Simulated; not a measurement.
A run on MgMnRe2H2O10

```yaml
crystal:
  lattice:
    - [7.5709527173, -2.877291523, 0.0]
    - [7.5709527173, 2.877291523, 0.0]
    - [-1.9499828082, 0.0, 5.667397141]
  atoms:
    - { symbol: Mg, position: [0.5, 0.5, 0.5] }
    - { symbol: Mn, position: [0.5, 0.5, 0.0], spin: 5.0 }
    - { symbol: Re, position: [0.8573135, 0.8573135, 0.180556] }
    - { symbol: Re, position: [0.1426865, 0.1426865, 0.819444] }
    - { symbol: H, position: [0.658193, 0.658193, 0.377582] }
    - { symbol: H, position: [0.341807, 0.341807, 0.622418] }
    - { symbol: O, position: [0.677131, 0.181702, 0.216912] }
    - { symbol: O, position: [0.181702, 0.677131, 0.216912] }
    - { symbol: O, position: [0.322869, 0.818298, 0.783088] }
    - { symbol: O, position: [0.818298, 0.322869, 0.783088] }
    - { symbol: O, position: [0.8012005, 0.8012005, 0.389718] }
    - { symbol: O, position: [0.1987995, 0.1987995, 0.610282] }
    - { symbol: O, position: [0.7750145, 0.7750145, 0.901139] }
    - { symbol: O, position: [0.2249855, 0.2249855, 0.098861] }
    - { symbol: O, position: [0.590354, 0.590354, 0.327859] }
    - { symbol: O, position: [0.409646, 0.409646, 0.672141] }
magnetization:
  spin_polarized: true
kpoints:
  mp_grid: { grid: [4, 4, 4] }
scf:
  occupations: { method: fermi_dirac, width: 0.02 }
  max_iter: 80
hamiltonian:
  xc: gga
  pseudopotentials: { kind: paw }
output:
  forces: true
  stress: true
  populations: true
  efg:
    quadrupole_moments_barn: { Mg: 0.1994, Mn: 0.33, Re: 2.18, H: 0.00285783, O: -0.02558 }
    contact_densities: true
```

```sh
dft run input.yaml --threads 1 --pin off --max-ram 3072MiB --backend cpu --events-out ev --progress --plain --runs-dir out
```

**Question.** Does this calculation finish, and if not, why?

**Answer.** The program refused the input. The input holds an unknown functional. The program says:

```
Error: YAML parse error: error: line 31 column 7: hamiltonian.xc: unknown variant `gga`, expected one of `lda`, `lda-pw`, `pw92`, `pbe`, `pbesol`, `rpbe`, `revpbe`, `blyp`, `pbe0`, `revpbe0`, `b3lyp`, `b3lyp5`, `hse06`, `wpbeh`, `hiss`, `lc_wpbe`, `cam_b3lyp`, `hf`, `r2scan`, `r2scanh`, `r2scan0`, `r2scan50`
  --> <input>:31:7
   |
29 |   max_iter: 80
30 | hamiltonian:
31 |   xc: gga
   |       ^ hamiltonian.xc: unknown variant `gga`, expected one of `lda`, `lda-pw`, `pw92`, `pbe`, `pbesol`, `rpbe`, `revpbe`, `blyp`, `pbe0`, `revpbe0`, `b3lyp`, `b3lyp5`, `hse06`, `wpbeh`, `hiss`, `lc_wpbe`, `cam_b3lyp`, `hf`, `r2scan`, `r2scanh`, `r2scan0`, `r2scan50`
32 |   pseudopotentials: { kind: paw }
33 | output:
   |
```

Against a sound input the change was `hamiltonian.xc`: pbe → gga; `scf.max_iter`: not typed → 80.

With the sound settings the run converges and gives V_zz (10²¹ V/m²) Mg -4.01 (η 0.05), Mn -13.43 (η 0.01), Re -2.20 (η 0.98), H 4.14 (η 0.05), O7 4.69 (η 0.11), O11 -2.28 (η 0.59), among others; a site carries the number of its first atom in the input. The largest force is 0.8 eV/Å, so the atoms aren't at the calculated equilibrium and relaxing them would move these values. Spin–orbit coupling is left out, which by the program's warning shifts gradients at and beside heavy atoms such as Re by some per cent, and by up to a factor of two. All moments are parallel here, as the start or the cell imposes; many such compounds order antiparallel, where fields and spin densities carried over to other atoms largely cancel. The magnetic order is the one that the run reached from its start moments, not necessarily the measured one.
